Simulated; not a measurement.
The elements of this relaxed trial crystal are hidden behind letters.

```
lattice vectors (Å)
   4.3951    0.0000    0.0000
   0.0000    4.3951    0.0000
   0.0000    0.0000    4.3951
fractional positions
X 0.0000 0.0000 0.0000
Z 0.5000 0.5000 0.5000
Q 0.0000 0.5000 0.5000
Q 0.5000 0.0000 0.5000
Q 0.5000 0.5000 0.0000
```

Theory: DFT PBE, scalar-relativistic, plane waves, PAW, and for the lanthanide a 4f-in-core norm-conserving potential. The final run on the 5-atom cell used 690 eV, a Γ-centred 8×8×8 mesh, 0.10 eV smearing and no spin polarisation.

```
Space group                              : Pm-3m (No. 221)
Conventional cell                        : a = 4.395 Å
Volume per atom                          : 16.98 Å³
Density                                  : 8.25 g/cm³
Energy over the elements                 : −1.21 eV/atom
Gap on the 8×8×8 mesh of the 5-atom cell : 0 eV (a metal)
```

Energies are uncorrected and count from the elements' standard states at the same level.

Q: X is a lanthanide, Z is a p-block element of period 6 and Q is a p-block element of period 2. Which elements are they?

A: X = Ho, Z = Bi, Q = O, so the formula is HoBiO3, here in the cubic perovskite type. Density times volume gives a mean mass of 8.25 × 16.98/1.6605 = 84.4 u per atom, and this set has 84.4 u. Ho is surrounded by 12 O at 3.11 Å; around Bi lie 6 O at 2.20 Å; around O lie 2 Bi at 2.20 Å, 4 Ho at 3.11 Å and 8 O at 3.11 Å. Other sets within the hints have nearly the same mass, so mass alone doesn't settle it; this one was computed.

Spin–orbit coupling, which can matter for Bi, is left out. A structure relaxed within its symmetry needn't be a true minimum. Another cell of HoBiO3 relaxed alike, in P-6m2, lies 0.83 eV/atom lower, so this cell isn't the stable form at this level.

The lanthanide is trivalent by construction, without f bands, f moments or other valences. The reference runs of the other elements, and any phases without the lanthanide, used 420 eV, which shifts energies against them by under 10 meV/atom. The lanthanide's reference is the lowest of its hcp, dhcp and fcc cells.

Wall-clock times with 5 atoms in the input, where recorded: PBE single point, 6.3 s; PBE cell relaxation (3 runs), 29 s to 3.4 min each. They ran on one thread of Intel Xeon at 2.5 GHz (Skylake/Cascade Lake). Launch command: `dft run input.yaml --threads 1 --pin off --max-ram 2560MiB --backend cpu --events-out ev --progress --plain --runs-dir out`. The times give a sense of scale, and aren't a controlled comparison. The hosts were shared, and the program was a development build.
